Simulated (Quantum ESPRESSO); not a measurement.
## KP(HO)₂: field gradients at the nuclei

```yaml
crystal:
  lattice:
    - [3.70677, -3.72615, 0.00000]
    - [3.70677, 3.72615, 0.00000]
    - [-3.10933, 0.00000, 6.59242]
  atoms:
    - { symbol: K, position: [0.35698, 0.64302, 0.25000] }
    - { symbol: K, position: [0.64302, 0.35698, 0.75000] }
    - { symbol: H, position: [0.81093, 0.93053, 0.10084] }
    - { symbol: H, position: [0.18907, 0.06947, 0.89916] }
    - { symbol: H, position: [0.06947, 0.18907, 0.39916] }
    - { symbol: H, position: [0.93053, 0.81093, 0.60084] }
    - { symbol: P, position: [0.81780, 0.18220, 0.25000] }
    - { symbol: P, position: [0.18220, 0.81780, 0.75000] }
    - { symbol: O, position: [0.83272, 0.40574, 0.16002] }
    - { symbol: O, position: [0.16728, 0.59426, 0.83998] }
    - { symbol: O, position: [0.59426, 0.16728, 0.33998] }
    - { symbol: O, position: [0.40574, 0.83272, 0.66002] }
```
Geometry: a computed entry of the Materials Project; it was not checked against measured cells. It is KP(HO)2 in C2/c; whether this form has been observed was not checked. Stability against distortions was not tested. Forces on the atoms reach 0.26 eV/Å at this level.

Convention: |Vzz| is the largest principal value, η_Q = (Vxx − Vyy)/Vzz, |C_Q| = |eQVzz/h|. Cores are frozen. Against all-electron runs on small test molecules, this scheme's |Vzz| missed by +10 % on K, −3 to +1 % on H, −2 to +6 % on O. P had no test against all-electron runs. The structure is static (0 K, no zero-point motion).

Quadrupole moments taken as inputs (sizes, barn, from the tables of PySCF and pymatgen): ³⁹K 0.0585, ²H 0.00286, ¹⁷O 0.0256.

Question: What do the calculations give at each independent site (field gradients by PBE PAW (JTH datasets; density from pw.x of a modified build of Quantum ESPRESSO, gradients reconstructed from it by a script), 30 Ha, k-mesh 5×5×4 through Γ)?

Answer: 
```tsv
site	site symmetry	Vzz (10²¹ V/m²)	η_Q	∣C_Q∣ (MHz)
K (atoms 1, 2)	2	1.16	0.68	1.63 (³⁹K)
H (atoms 3, 4, 5, 6)	1	1.52	0.04	0.10 (²H)
P (atoms 7, 8)	2	-1.47	0.00	–
O (atoms 9, 10, 11, 12)	1	7.47	0.24	4.62 (¹⁷O)
```
